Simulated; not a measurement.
An input:

Input:
```yaml
crystal:
  lattice:
    - [4.2883971582, 0.0, 0.0]
    - [-2.1441985791, 3.7138608805, 0.0]
    - [0.0, 0.0, 7.1089781907]
  atoms:
    - { symbol: Sr, position: [0.3333333333, 0.6666666667, 0.25] }
    - { symbol: Sr, position: [0.6666666667, 0.3333333333, 0.75] }
kpoints:
  mp_grid: { grid: [11, 11, 6] }
  band_path:
    path:
      - [[0.0, 0.0, 0.0], [0.5, 0.0, 0.0], [0.3333333333, 0.3333333333, 0.0], [0.0, 0.0, 0.0], [0.0, 0.0, 0.5], [0.5, 0.0, 0.5], [0.3333333333, 0.3333333333, 0.5], [0.0, 0.0, 0.5]]  # Γ-M-K-Γ-A-L-H-A
      - [[0.5, 0.0, 0.5], [0.5, 0.0, 0.0]]  # L-M
      - [[0.3333333333, 0.3333333333, 0.5], [0.3333333333, 0.3333333333, 0.0]]  # H-K
    npoints: 12
hamiltonian:
  xc: r2scan
  dispersion: d4
  pseudopotentials: { paw: { folder: ./paw }, kind: paw }
scf:
  n_extra_bands: 8
  convergence: { dr2_threshold: 0.0000000001 }
  occupations: { method: gaussian, width: 0.1 }
checkpoint: { write: metal.run }
output:
  forces: true
  stress: true
  eigenvalues: true
  cutoff_correction: 700 eV
  dos:
    e_range: [-15.0, 12.0]
    de: 0.05
    nscf_kmesh: { grid: [17, 17, 9] }
    projected: { site_lists: { cell: [Sr] } }
```

Task: How many symmetry operations and irreducible k-points will the run report?

Result: 24 operations, 64 of 726 k-points.

Task: With a cutoff of 500 eV, how many plane waves at Γ?

Result: 2875.

It took very roughly 60 core-seconds on shared server cores.

Space group P6_3/mmc (hcp (Mg type)). The first step of the workflow began from a Materials Project structure, measured or hypothetical; the Crystallography Open Database files this formula in space group No. 194, but the cells were not matched. It is not the phase usual at ambient conditions (space group No. 225). Symmetry was held in the r²SCAN+D4 relaxation; its stability against distortions is not shown here. The pairwise dispersion correction was not fitted to metals.

Potentials: the earlier of the program's two PAW sets. The files were generated under PBE; for other functionals the program regenerates the frozen cores, and for LDA and PBEsol the local potential too.

The program is a plane-wave DFT code.
